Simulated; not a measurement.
Ge:
```xyz
4
Lattice="3.9587 0.0000 0.0000 -1.9793 3.4283 0.0000 0.0000 0.0000 6.5318" Properties=species:S:1:pos:R:3 pbc="T T T"
Ge     1.9793     1.1428     0.4106
Ge     0.0000     2.2855     6.1211
Ge     0.0000     2.2855     3.6765
Ge     1.9793     1.1428     2.8553
```

Relaxed with LDA.

### Question
Decompose the optical modes at the zone centre into irreducible representations, and say which are infrared and Raman allowed.

### Answer
Point group 6/mmm: Γ_opt = A1g + B1g + B2u + E1g + E2g + E2u. Infrared: none. Raman: A1g, E1g, E2g.

### Question
Assign frequencies (DFPT, the unnamed program at the LDA level (PAW)).

### Answer
E2u 53, B1g 215, B2u 240, E2g 277, A1g 289, E1g 291 cm⁻¹.

Subscripts of B labels follow the axes of the standard setting.

Space group P6_3/mmc. The workflow started from a Materials Project entry (that database holds measured and hypothetical structures alike); the Crystallography Open Database copy checked does not list it. It is not the phase usual at ambient conditions (space group No. 227). The LDA relaxation kept the symmetry of its start; of distortions, only those at the zone centre were tested. As this level gives no gap, phonon frequencies hold no LO–TO term and depend on the k-mesh and smearing (Fermi–Dirac, 0.1 eV here).

Potentials: the earlier of the program's two PAW sets. The files were generated under PBE; for other functionals the program regenerates the frozen cores, and for LDA and PBEsol the local potential too.
